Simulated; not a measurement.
This input for AcP in the CsCl-type structure was spoiled on purpose:

```yaml
crystal:
  lattice:
    - [3.713071901, 0.0, 0.0]
    - [0.0, 3.713071901, 0.0]
    - [0.0, 0.0, 3.713071901]
  atoms:
    - { symbol: Ac, position: [0.0, 0.0, 0.0] }
    - { symbol: P, position: [0.5, 0.5, 0.5] }
basis:
  ecutwfc: 600
  ecutrho_ratio: 5
kpoints:
  mp_grid: { grid: [8, 8, 8] }
hamiltonian:
  xc: pbesol
  hubbard: { sites: [{ species: P, l: g, u_eff: 30.0 }] }
scf:
  occupations: { method: gaussian, width: 0.05 }
  max_iter: 80
output:
  forces: true
  stress: true
```

Launched as:
```sh
dft run input.yaml --threads 4 --pin off --max-ram 4096MiB --backend cpu --events-out ev --progress --plain --runs-dir out
```

**Question.** What is wrong with it?

**Answer.** A U on a shell that isn't there. Against the sound input: hamiltonian.hubbard: {"sites": [{"species": "P", "l": "g", "u_eff": 30.0}]} (the cap on iterations is only a precaution).

What the program printed:

```
Error: YAML parse error: error: line 16 column 12: hamiltonian.hubbard: unknown variant `g`, expected one of `s`, `p`, `d`, `f`
  --> <input>:16:12
   |
```

The input was refused before any iteration. It took of the order of 0.01 core-seconds on a shared host. The run before the change (PBEsol, 600 eV, 8×8×8 mesh) gave:

```tsv
run	P (GPa)	gap on the mesh (eV)	cell moment (μB)	largest force component (eV/Å)
sound	0.0	metal	–	0.000
```

The start was a prototype's sites filled with these elements, not a measured cell.
